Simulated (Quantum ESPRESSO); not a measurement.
## Band energies of TlBr

```
TlBr
1.0
    0.00000     3.27874     3.27874
    3.27874     0.00000     3.27874
    3.27874     3.27874     0.00000
Br Tl
1 1
Direct
  0.50000   0.50000   0.50000
  0.00000   0.00000   0.00000
```

norm-conserving PBE (stringent potentials; Quantum ESPRESSO, 90 Ry, scalar-relativistic); path ΓXWKΓLUWLK,UX; energies in eV from the valence-band maximum.

```
k (1/Å)  point  band 15  band 16  band 17  band 18  band 19  band 20  band 21  band 22
-------  -----  -------  -------  -------  -------  -------  -------  -------  -------
0.00         Γ   -10.11    -4.31    -1.89    -1.89    -1.89     6.26     6.26     6.26
0.43             -10.10    -4.77    -2.13    -2.13    -1.07     3.58     5.77     5.77
0.96         X    -9.99    -4.02    -3.37    -2.47    -2.47     5.27     5.67     6.03
1.44         W   -10.01    -4.62    -2.94    -2.94    -0.97     3.80     5.04     5.04
1.55             -10.02    -4.64    -3.04    -2.73    -1.07     3.87     5.02     5.06
1.78         K   -10.02    -4.69    -3.13    -2.19    -1.52     4.08     5.09     5.13
1.98             -10.06    -5.05    -2.80    -1.89    -0.78     3.06     4.47     4.95
2.49             -10.10    -4.72    -2.03    -1.77    -1.26     4.35     5.18     5.62
2.79         Γ   -10.11    -4.31    -1.89    -1.89    -1.89     6.26     6.26     6.26
3.00             -10.11    -4.55    -1.87    -1.87    -1.60     5.14     5.74     5.74
3.41             -10.09    -5.34    -1.74    -1.74    -0.33     2.48     4.25     4.25
3.62         L   -10.08    -5.47    -1.71    -1.71     0.00     1.97     4.02     4.02
3.97             -10.07    -5.13    -2.55    -1.95    -0.86     3.08     4.55     4.77
4.21         U   -10.02    -4.69    -3.13    -2.19    -1.52     4.08     5.09     5.13
4.55         W   -10.01    -4.62    -2.94    -2.94    -0.97     3.80     5.04     5.04
4.93             -10.08    -5.23    -2.28    -1.98    -0.60     2.75     4.43     4.60
5.23         L   -10.08    -5.47    -1.71    -1.71     0.00     1.97     4.02     4.02
5.39             -10.08    -5.39    -1.95    -1.77    -0.27     2.29     4.16     4.28
5.81         K   -10.02    -4.69    -3.13    -2.19    -1.52     4.08     5.09     5.13
5.81         U   -10.02    -4.69    -3.13    -2.19    -1.52     4.08     5.09     5.13
6.15         X    -9.99    -4.02    -3.37    -2.47    -2.47     5.27     5.67     6.03
```

The PBE gap is direct, 1.97 eV at L.

Spin-orbit coupling is left out; with 6p states at a band edge it can lower the gap by many tenths of an eV, most of a small gap.

Geometry relaxed with PBEsol.

This is not the ordinary phase of the substance; no match was found in the copy of COD used, and its stability was not checked.
